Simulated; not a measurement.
CdI2-type ThSb2

Level of theory: DFT, PBEsol, scalar-relativistic, no spin polarisation; plane waves to 420 eV with PAW datasets, Γ-centred 8×8×6 mesh, 0.05 eV Gaussian smearing; PAW files: the program's generated set soft_2.

```xyz
3
Lattice="4.8873 0.0000 0.0000 -2.4436 4.2325 0.0000 0.0000 0.0000 5.8012" Properties=species:S:1:pos:R:3 pbc="T T T"
Th    0.0000    0.0000    0.0000
Sb    0.0000    2.8217    1.4831
Sb    2.4436    1.4108    4.3180
```

This is a trial structure; measured cells of the compound in the Crystallography Open Database are in space group P4/nmm.

At this volume the pressure is -4.1 GPa, so the search was stopped short, and this level's equilibrium lies at a smaller volume.

Path: Γ–M–K–Γ–A–L–H–A | L–M | H–K, with Γ = (0.000, 0.000, 0.000), M = (0.500, 0.000, 0.000), K = (0.333, 0.333, 0.000), A = (0.000, 0.000, 0.500), L = (0.500, 0.000, 0.500), H = (0.333, 0.333, 0.500) in reciprocal vectors of the calculation's cell.

Levels between -6 and 4 eV from the Fermi level at the path's named points:
```tsv
point	below E_F (eV)	above E_F (eV)
Γ	-2.80 -2.08 -2.08	0.24 0.24 0.84 1.74 1.74 1.87 1.98 1.98 2.22 2.29 3.22 3.22 3.48
M	-2.78 -1.01 -1.00 -0.96 -0.88 -0.43	1.34 1.77 1.82 2.03 2.14 2.23 2.24 2.49 2.62 2.62
K	-2.80 -1.67 -1.67 -0.72 -0.72	0.43 1.05 1.80 1.80 2.15 2.17 2.17 2.29 2.55 3.17 3.17
A	-1.90 -1.90 -1.07 -1.04 -0.17 -0.17	1.45 1.45 1.81 2.06 2.06 2.22 2.34 3.00 3.00 3.10
L	-3.20 -1.99 -1.64 -0.25 -0.15	0.63 1.78 1.84 1.92 2.06 2.12 2.15 2.51 2.55 2.60 2.71
H	-2.29 -2.29 -1.97 -0.94	0.08 0.08 1.78 1.84 1.95 1.95 2.07 2.07 2.16 2.50 3.19 3.19
```

Question: By these bands, is it a metal or an insulator, and if it has a gap, where are the band edges on this path?

Answer: A metal: bands cross the Fermi level.

A formal count (Th⁴⁺, Sb³⁻) falls 2 electrons a formula unit short of closing the anions' shells, so the anion bands keep holes, which fits the metal found.

For elements this heavy, spin–orbit coupling would shift levels and gaps; it isn't included here.

The PBEsol single point behind this (3 atoms in its input) took 16 s of wall time on 4 threads (processor not recorded). The program was a development build.
